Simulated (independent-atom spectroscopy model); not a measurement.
Zr₆Al₂Fe: neutron scattering length density

Material: Zr₆Al₂Fe, density 5.977 g/cm³ (from a cell in the Crystallography Open Database). Calculated from tabulated bound coherent scattering lengths (real part) and cross sections, with absorption scaled as 1/v; nuclear scattering only.

Wavelength 10 Å.

```
Scattering length density                                : 3.25 × 10⁻⁶ Å⁻²
Critical q                                               : 0.0128 Å⁻¹
Absorption coefficient                                   : 0.126 cm⁻¹
Incoherent coefficient                                   : 0.00294 cm⁻¹
N × coherent cross section (no crystal structure)        : 0.289 cm⁻¹
1/e length, absorption and incoherent                    : 77.6 mm
X-ray scattering length density at Cu Kα (rₑNΣf₁, Henke) : 44.8 × 10⁻⁶ Å⁻²
```
